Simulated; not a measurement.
ZrGeTe:
```
CELL_PARAMETERS angstrom
      3.78225     0.00000     0.00000
      0.00000     3.78225     0.00000
      0.00000     0.00000     9.82722
ATOMIC_POSITIONS crystal
  Zr 0.50000 0.00000 0.22089
  Zr 0.00000 0.50000 0.77911
  Ge 0.00000 0.00000 0.00000
  Ge 0.50000 0.50000 0.00000
  Te 0.50000 0.00000 0.64774
  Te 0.00000 0.50000 0.35226
```

Relaxed with PBE. Special points in fractions of this cell's reciprocal vectors: Γ (0.000, 0.000, 0.000); X (0.000, 0.500, 0.000); M (0.500, 0.500, 0.000); Z (0.000, 0.000, 0.500); R (0.000, 0.500, 0.500); A (0.500, 0.500, 0.500).

Question: List the band energies nearest the Fermi level at these points for plane-wave PAW PBE.

Answer: In eV from the Fermi level; about four levels below and three above (degenerate sets whole), none deeper than 8.9 eV; points with the same levels are listed once.

| k | below | above |
|---|---|---|
| Γ | -1.46 -1.46 -1.22 -1.22 -1.14 | 0.19 1.36 1.54 |
| X | -0.27 -0.27 -0.16 -0.16 | 2.49 2.49 2.65 2.65 |
| M | -2.61 -2.61 -1.76 -1.76 | 1.86 1.86 2.79 2.79 |
| Z | -1.74 -1.74 -0.93 -0.93 | 0.25 1.42 1.49 |
| R | -0.22 -0.22 -0.19 -0.19 | 2.40 2.40 2.55 2.55 |
| A | -2.38 -2.38 -1.76 -1.76 | 1.02 1.02 2.79 2.79 |

Space group P4/nmm. The workflow started from a Materials Project entry (that database holds measured and hypothetical structures alike); the Crystallography Open Database files this formula in space group No. 129, but the cells were not matched. Its standing as an ambient phase is unchecked. The PBE relaxation kept the symmetry of its start; whether a distortion lowers the energy is not shown. No spin polarisation was allowed. A crystal of weakly bound layers computed without a dispersion correction: the cell and the soft elastic constants depend strongly on that. Spin–orbit coupling is left out wherever it is not named.

Potentials: the later of the program's two PAW sets.
